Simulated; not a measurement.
VAs₄Ge₂:
```xyz
7
Lattice="3.7205 0.0000 0.0000 -1.8602 3.2220 0.0000 0.0000 0.0000 46.0000" Properties=species:S:1:pos:R:3 pbc="T T F"
As     0.0000     2.1480    17.9738
Ge     1.8602     1.0740    19.1408
As     1.8602     1.0740    21.5952
V      0.0000     0.0000    23.0000
As     1.8602     1.0740    24.4048
Ge     1.8602     1.0740    26.8592
As     0.0000     2.1480    28.0262
```
The run is spin-polarised; directions of the spins, atom by atom: 0 0 0 ↑ 0 0 0.
Free-standing layer in the xy plane with vacuum along z and no interaction between images.

Relaxed with PBE.

Question: All from the unnamed program at the PBE level (PAW), unless another level is named. Give the electronic character.

Answer: metallic.

Question: Predict the work function.

Answer: 4.98 eV.

Space group P-6m2 (MA2Z4 (prismatic core, outer Z over the empty site)-type). The layer was typed in or built on a layer type; whether it exists free-standing was not checked. Symmetry was held in the PBE relaxation; whether a distortion lowers the energy is not shown. Magnetic state: ferromagnetic, chosen from 2 collinear starts compared on coarse meshes (ties went to the first, and starts can fall back to one state), not a proven ground state. A small band overlap can be real or an error of a semilocal functional.

Potentials: the later of the program's two PAW sets.
